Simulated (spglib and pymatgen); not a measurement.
# BaO2 in I4/mmm

Space group I4/mmm (No. 139); a = b = 3.8380 Å, c = 6.8982 Å, α = β = γ = 90.00°

```json
[
 {"atom": "Ba", "site": "2a", "symmetry": "4/mmm", "x": "0.0000", "y": "0.0000", "z": "0.0000"},
 {"atom": "O", "site": "4e", "symmetry": "4mm", "x": "0.0000", "y": "0.0000", "z": "0.3917"}
]
```

Question: Decompose the zone-centre vibrations into irreducible representations and say which are IR or Raman active.

Answer: Point group 4/mmm, 3 atoms in the primitive cell, 9 modes. Γ = A1g + Eg + 2A2u + 2Eu. Acoustic: A2u + Eu. IR active: A2u + Eu. Raman active: A1g + Eg. Silent: none. (Labels as in phonopy's character tables, standard setting.)

Coordinates from mp-1105 of the Materials Project (computed, not measured). By spglib and pymatgen, symprec 0.01 Å.
